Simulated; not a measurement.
According to DFT-LDA with PAW potentials, Ce in the nearly fcc (Cu type) structure (I4/mmm) relaxes to a = 3.197 Å, c = 4.511 Å. Ce has 12 nearest neighbours from 3.19 Å (cuboctahedral).

Electronic character: metallic (no gap).

The bulk modulus is 56.6 GPa.

The cell lies within 0.08 Å of space group Fm-3m (fcc (Cu type)), so the lower symmetry may be a remainder of the relaxation. The cell keeps a stress of up to 0.2 GPa. The cell was relaxed with LDA under the symmetry of its start. No spin polarisation was allowed. The 4f shell is in the valence. No Hubbard U is applied. Axis ratios of metals converge slowly with the k-mesh, so a and c are less sure than the volume. Spin–orbit coupling is left out wherever it is not named.

Potentials: the later of the program's two PAW sets.
